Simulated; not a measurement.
Input:

Input:
```yaml
crystal:
  lattice:
    - [-2.115, 2.115, 2.115]
    - [2.115, -2.115, 2.115]
    - [2.115, 2.115, -2.115]
  atoms:
    - { symbol: Na, position: [0.0, 0.0, 0.0] }
kpoints:
  mp_grid: { grid: [11, 11, 11] }
basis: { xc_grid: 2 }
hamiltonian:
  xc: lda
  pseudopotentials: { kind: paw }
scf:
  occupations: { method: gaussian, width: 0.1 }
relax:
  f_tol: 0.02
  max_steps: 150
  cell: {}
output: { eigenvalues: true }
```

Output (shortened):

```
Pseudopotential: Na, paw, valence charge 9
Functional definition: SPW92
Crystal: 1 atoms, lattice volume = 37.843 Å³
Basis set: ecut = 420 eV, 683 PW (Γ), exchange–correlation on 50×50×50 points (8 copies of the dense FFT grid, shifted against one another)
Bands: 9, of which v1, the nominal top of the filled ones, is band 5 counted from 1 (4 counted from 0)
Symmetry: 48 space group operations
Space group: Im-3m (ITA 229), of the structure as read, at distance tolerance 3.4e-5 Å
k-points: 56 of 1331
SCF iter   1: F=—  HF=-1466.600342 eV  |F-HF|=—  |Δ(HF+E_count)|=         —  Δρ=5.08e-3  dr2=3.99e-3  ethr=1.77e-3  ⟨swp⟩=5.0  Hψ=3226  notcnv=0
preconditioner: auto → none
SCF iter   2: F=—  HF=-1466.596908 eV  |F-HF|=—  |Δ(HF+E_count)|=   3.43e-3  Δρ=7.09e-4  dr2=9.20e-5  ethr=4.44e-5  ⟨swp⟩=2.0  Hψ=1183  notcnv=0
SCF iter   3: F=—  HF=-1466.596906 eV  |F-HF|=—  |Δ(HF+E_count)|=   2.07e-6  Δρ=1.15e-4  dr2=7.16e-6  ethr=1.02e-6  ⟨swp⟩=2.0  Hψ=704  notcnv=0  defer=1
iter 4 did not close the SCF: its close was put off for the readings that it lacked (scf_convergence_deferred on its scf_iter line)
SCF iter   4: F=-1466.596913 eV  HF=-1466.596913 eV  |F-HF|=4.52e-8  |Δ(HF+E_count)|=   6.68e-6  Δρ=1.58e-5  dr2=4.24e-8  ethr=7.96e-8  ⟨swp⟩=1.5  Hψ=512  notcnv=0  defer=1
iter 5 did not close the SCF: its close was put off for the readings that it lacked (scf_convergence_deferred on its scf_iter line)
SCF iter   5: F=-1466.596913 eV  HF=-1466.596913 eV  |F-HF|=2.61e-10  |Δ(HF+E_count)|=   1.65e-8  Δρ=7.97e-7  dr2=7.45e-11  ethr=4.71e-10  ⟨swp⟩=2.0  Hψ=739  notcnv=0  defer=1
SCF iter   6: F=-1466.596913 eV  HF=-1466.596913 eV  |F-HF|=3.18e-12  |Δ(HF+E_count)|=  2.75e-10  Δρ=1.28e-7  dr2=3.19e-12  ethr=1.00e-12  ⟨swp⟩=2.1  Hψ=1721  notcnv=0
SCF 1 converged in 6 iterations: F = -1466.596913 eV  dr2 = 3.19e-12
relax step   1: F+E_penalty+E_count = -1466.59691276 eV  Δ(F+E_penalty+E_count) = +0.000e0 eV  max|allowed force component| = 0.000e0 eV/Å  Δτ_max = 0.0000 Å  P = -0.932 GPa  Ω = 37.843 Å³  (6 SCF iters, dr2 threshold 1.00e-7 eV, accepted)
Crystal: 1 atoms, lattice volume = 37.000 Å³
iter 1 solved again at ethr=1.33e-7 eV; its pass at ethr=3.10e-3 eV (dr2=1.20e-5 eV) is discarded
SCF iter   1: F=—  HF=-1466.601500 eV  |F-HF|=—  |Δ(HF+E_count)|=         —  Δρ=1.58e-4  dr2=1.05e-5  ethr=1.33e-7  ⟨swp⟩=2.7  Hψ=5046  notcnv=0
preconditioner: auto → none
SCF iter   2: F=—  HF=-1466.601495 eV  |F-HF|=—  |Δ(HF+E_count)|=   5.11e-6  Δρ=5.06e-5  dr2=1.12e-6  ethr=1.17e-7  ⟨swp⟩=2.2  Hψ=703  notcnv=0
SCF iter   3: F=-1466.601495 eV  HF=-1466.601495 eV  |F-HF|=3.59e-8  |Δ(HF+E_count)|=   5.55e-7  Δρ=1.28e-5  dr2=7.00e-8  ethr=1.11e-9  ⟨swp⟩=3.1  Hψ=1711  notcnv=0
SCF 2 converged in 3 iterations: F = -1466.601495 eV  dr2 = 7.00e-8
relax step   2: F+E_penalty+E_count = -1466.60149466 eV  Δ(F+E_penalty+E_count) = -4.582e-3 eV  max|allowed force component| = 0.000e0 eV/Å  Δτ_max = 0.0000 Å  P = -0.803 GPa  Ω = 37.000 Å³  energy of the carried Pulay correction = +3.853e-6 eV  (3 SCF iters, …
Crystal: 1 atoms, lattice volume = 32.494 Å³
Basis set: ecut = 420 eV, 627 PW (Γ), exchange–correlation on 50×50×50 points (8 copies of the dense FFT grid, shifted against one another)
iter 1 solved again at ethr=4.64e-6 eV; its pass at ethr=3.10e-3 eV (dr2=4.18e-4 eV) is discarded
SCF iter   1: F=—  HF=-1466.611527 eV  |F-HF|=—  |Δ(HF+E_count)|=         —  Δρ=1.05e-3  dr2=4.22e-4  ethr=4.64e-6  ⟨swp⟩=2.0  Hψ=5240  notcnv=0
preconditioner: auto → none
SCF iter   2: F=—  HF=-1466.611326 eV  |F-HF|=—  |Δ(HF+E_count)|=   2.00e-4  Δρ=3.41e-4  dr2=4.59e-5  ethr=4.64e-6  ⟨swp⟩=2.5  Hψ=741  notcnv=0
SCF iter   3: F=—  HF=-1466.611305 eV  |F-HF|=—  |Δ(HF+E_count)|=   2.17e-5  Δρ=8.42e-5  dr2=2.92e-6  ethr=5.10e-7  ⟨swp⟩=1.0  Hψ=504  notcnv=0
SCF iter   4: F=-1466.611303 eV  HF=-1466.611303 eV  |F-HF|=5.89e-9  |Δ(HF+E_count)|=   1.24e-6  Δρ=2.75e-6  dr2=5.00e-10  ethr=1.11e-9  ⟨swp⟩=4.0  Hψ=2703  notcnv=0
SCF 3 converged in 4 iterations: F = -1466.611303 eV  dr2 = 5.00e-10
relax step   3: F+E_penalty+E_count = -1466.61130337 eV  Δ(F+E_penalty+E_count) = -9.809e-3 eV  max|allowed force component| = 0.000e0 eV/Å  Δτ_max = 0.0000 Å  P = +0.215 GPa  Ω = 32.494 Å³  energy of the carried Pulay correction = +2.599e-5 eV  (4 SCF iters, …
Crystal: 1 atoms, lattice volume = 33.352 Å³
iter 1 solved again at ethr=2.69e-7 eV; its pass at ethr=3.10e-3 eV (dr2=2.42e-5 eV) is discarded
SCF iter   1: F=—  HF=-1466.611787 eV  |F-HF|=—  |Δ(HF+E_count)|=         —  Δρ=2.29e-4  dr2=2.18e-5  ethr=2.69e-7  ⟨swp⟩=2.3  Hψ=4949  notcnv=0
preconditioner: auto → none
SCF iter   2: F=—  HF=-1466.611777 eV  |F-HF|=—  |Δ(HF+E_count)|=   1.04e-5  Δρ=7.75e-5  dr2=2.52e-6  ethr=2.42e-7  ⟨swp⟩=2.5  Hψ=745  notcnv=0
SCF iter   3: F=—  HF=-1466.611775 eV  |F-HF|=—  |Δ(HF+E_count)|=   1.21e-6  Δρ=1.85e-5  dr2=1.54e-7  ethr=2.80e-8  ⟨swp⟩=1.0  Hψ=504  notcnv=0
SCF iter   4: F=-1466.611775 eV  HF=-1466.611775 eV  |F-HF|=2.58e-10  |Δ(HF+E_count)|=   6.62e-8  Δρ=6.61e-7  dr2=3.25e-11  ethr=1.11e-9  ⟨swp⟩=4.1  Hψ=1745  notcnv=0
SCF 4 converged in 4 iterations: F = -1466.611775 eV  dr2 = 3.25e-11
relax step   4: F+E_penalty+E_count = -1466.61177543 eV  Δ(F+E_penalty+E_count) = -4.721e-4 eV  max|allowed force component| = 0.000e0 eV/Å  Δτ_max = 0.0000 Å  P = -0.032 GPa  Ω = 33.352 Å³  energy of the carried Pulay correction = +2.156e-5 eV  (4 SCF iters, …
Crystal: 1 atoms, lattice volume = 33.352 Å³
Basis set: ecut = 420 eV, 627 PW (Γ), exchange–correlation on 48×48×48 points (8 copies of the dense FFT grid, shifted against one another)
iter 1 solved again at ethr=3.62e-8 eV; its pass at ethr=3.10e-3 eV (dr2=3.25e-6 eV) is discarded
SCF iter   1: F=—  HF=-1466.611705 eV  |F-HF|=—  |Δ(HF+E_count)|=         —  Δρ=4.95e-5  dr2=1.10e-7  ethr=3.62e-8  ⟨swp⟩=3.5  Hψ=4691  notcnv=0
preconditioner: auto → none
SCF iter   2: F=—  HF=-1466.611705 eV  |F-HF|=—  |Δ(HF+E_count)|=   4.61e-8  Δρ=2.21e-5  dr2=2.02e-8  ethr=1.22e-9  ⟨swp⟩=2.1  Hψ=681  notcnv=0
SCF iter   3: F=—  HF=-1466.611705 eV  |F-HF|=—  |Δ(HF+E_count)|=   1.92e-8  Δρ=4.94e-6  dr2=9.86e-10  ethr=2.25e-10  ⟨swp⟩=1.0  Hψ=504  notcnv=0
SCF iter   4: F=-1466.611705 eV  HF=-1466.611705 eV  |F-HF|=2.27e-13  |Δ(HF+E_count)|=  9.35e-10  Δρ=6.04e-8  dr2=3.64e-13  ethr=1.00e-12  ⟨swp⟩=4.0  Hψ=2076  notcnv=0
SCF 5 converged in 4 iterations: F = -1466.611705 eV  dr2 = 3.64e-13
relax step   5: F+E_penalty+E_count = -1466.61170498 eV  Δ(F+E_penalty+E_count) = +7.046e-5 eV  max|allowed force component| = 0.000e0 eV/Å  Δτ_max = 0.0000 Å  P = -0.028 GPa  Ω = 33.352 Å³  stress off target by 2.84e-2 GPa  SCF on the basis re-selected at …
basis re-selected at this cell: Δ(F+E_penalty+E_count) = +7.046e-5 eV, ΔP = +0.004 GPa vs the last step
SCF converged after 4 iterations
Stability not checked: this state was not tested for a lower state beside it, because too few of the mixer's solves of this state at the end of the SCF gave a …
Free energy (F): -1466.611705 eV
Harris-Foulkes:  -1466.611705 eV  (|F-HF|=2.27e-13)
Internal energy: -1466.610026 eV  (E = F + TS)
E sigma→0 (E₀):  -1466.610865 eV
Entropy (-TS):   -0.001679 eV (-1.679 meV/atom)
Fermi energy:    2.056275 eV
--- Per-component energies (eV) ---
  E_band       = -237.351346
  E_kinetic    = 120.240182
  E_local      = -1411.314738  (includes V_loc(G=0)·N_el)
  E_nonlocal   = 116.668921
  E_hartree    = 513.106840
  E_xc         = -37.462880
  E_vxc        = -48.745497  (∫ρ·V_xc dr)
  E_paw        = -244.670483  (= ΣΔE_a)
  E_vpaw       = -40.413876  (= ΣTr[D̂ρ^β])
  E_aug_tail   = -0.000012  (compensation charges beyond the density's cutoff)
  E_ewald      = -523.318744
  E_core_change = 0.140890  (= ΣΔE_core)
  E_smearing   = -0.001679  (= −TS)
  E_closure    = 0.000000  (closes the sum)
  Σ components = -1466.611705   (vs F -1466.611705, Δ=0.00e0)
  [band-id]    e_kinetic+e_local+e_nonlocal+2·e_hartree+e_vxc+e_vpaw+e_augmentation_tail = -237.351341   (vs E_band -237.351346, Δ=5.16e-6)
--- Forces (eV/Å), atoms counted from 1 ---
  atom   1  Na     0.00000000     0.00000000     0.00000000
  max |Σ_I F_I| component: 0.0 eV/Å
--- Stress (GPa, compression-positive) ---
       -0.028356       0.000000       0.000000
        0.000000      -0.028356       0.000000
        0.000000       0.000000      -0.028356
  P = ⅓ Tr σ = -0.0284 GPa (-0.284 kbar)
--- Band table (eV; the first three rows and the last of 56) ---
  k-point 0: bands = ["-50.3716", "-22.8562", "-22.8562", "-22.8562", "-1.4744", "14.3635", "14.3635", "14.3635", "15.5364"]
  k-point 1: bands = ["-50.3713", "-22.8605", "-22.8576", "-22.8562", "-1.3179", "12.6584", "13.5465", "13.8786", "14.5588"]
  k-point 2: bands = ["-50.3705", "-22.8718", "-22.8614", "-22.8562", "-0.8514", "10.1744", "12.4554", "13.1135", "13.5261"]
  k-point 55: bands = ["-50.3653", "-22.8938", "-22.8931", "-22.8931", "5.7303", "6.8641", "7.3189", "7.3189", "8.1566"]
--- Relaxed structure (4 steps of the walk, 4 accepted, 1 SCFs on fresh bases) ---
  F+E_penalty+E_count = -1466.61170498 eV   max|allowed force component| = 0.000e0 eV/Å   (the final SCF, on the basis selected at the relaxed cell)
  cell:  # Å, volume = 33.3520 Å³
    - [-2.0277782112971954, 2.027778211297195, 2.0277782112971954]
    - [2.0277782112971954, -2.027778211297195, 2.0277782112971954]
    - [2.0277782112971954, 2.027778211297195, -2.0277782112971954]
  atoms:
    - { symbol: Na, position: [0.0, 0.0, 0.0] }
```

Cost: about 8 core-seconds (a rough figure) on shared cores.

Symmetry was held in the LDA relaxation.

Potentials: the later of the program's two PAW sets.

The program is a plane-wave DFT code.
